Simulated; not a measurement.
HfSi2 (C49 type, space group Cmcm): scan of one atom of the cell

Relaxed HfSi2 (C49 type, space group Cmcm):

```
CELL_PARAMETERS angstrom
      1.84139    -7.29901     0.00000
      1.84139     7.29901     0.00000
      0.00000     0.00000     3.65821
ATOMIC_POSITIONS crystal
  Si 0.94568 0.05432 0.75000
  Si 0.05432 0.94568 0.25000
  Si 0.24976 0.75024 0.75000
  Si 0.75024 0.24976 0.25000
  Hf 0.60551 0.39449 0.75000
  Hf 0.39449 0.60551 0.25000
```

In each cell atom 2 (Si, nearest neighbour Si at 2.421 Å; its periodic images, 3.7 Å or more away, move with it) moves by s·(0.000, 0.655, -0.756) (towards the nearest neighbour), the rest being held.

Computed with PBE (plane waves to 420 eV, PAW, scalar-relativistic). k mesh 11×11×10 (Γ-centred), Fermi-Dirac smearing 0.05 eV. E stands for the smeared free energy. Compression counts positive. With partly filled bands, energies and forces of such displacements shift with the k mesh and the smearing. F∥ is the force on the atom along that direction. F⊥ is the part of the force across the line. HfSi2 is run without spin polarisation. HfSi2 was relaxed with its symmetry unable to fall. Relaxed HfSi2 has the space group of a phase filed in the COD or a table of measured cells, and wasn't matched to it further. Spin-orbit coupling is left out, though Hf is heavy. The zero of ΔE is the undisplaced structure.

```tsv
s (Å)	ΔE (meV/cell)	P (GPa)	F∥ (eV/Å)	|F⊥| (eV/Å)
-0.730	2470	8.6	6.454	3.216
-0.584	1612	5.5	5.292	2.428
-0.438	927	3.1	4.080	1.718
-0.292	424	1.2	2.808	1.070
-0.146	110	0.2	1.472	0.494
0.000	0	0.0	0.003	0.004
0.146	124	0.9	-1.775	0.421
0.292	550	3.0	-4.199	0.742
0.438	1409	6.8	-7.845	0.943
0.584	2948	12.6	-13.705	0.999
0.730	5586	20.9	-23.203	0.935
```

What the scan shows:

```
Quantity                                                                                                                                               Result
--------------------------------------------------------  ---------------------------------------------------------------------------------------------------
Energy at s = 0.730 Å                                                                                                                           5586 meV/cell
Force along the line at s = -0.730 Å                                                                                                                6.45 eV/Å
Symmetry of the curve                                                                                     not even: the positive side lies higher at ±0.730 Å
Shape of the curve                                                                             a single well with its minimum at or next to zero displacement
Force constant k = d²E/ds² at s = 0 (finite differences)                                                                                           10.8 eV/Å²
Harmonic estimate at the end of the scan                  ½ks² = 2886 meV/cell against the computed 5586 meV/cell, so the well is stiffer than harmonic there
```

(A displaced cell: forces are minus the slopes of the energy, force constants its curvatures, and phonons follow from these.)
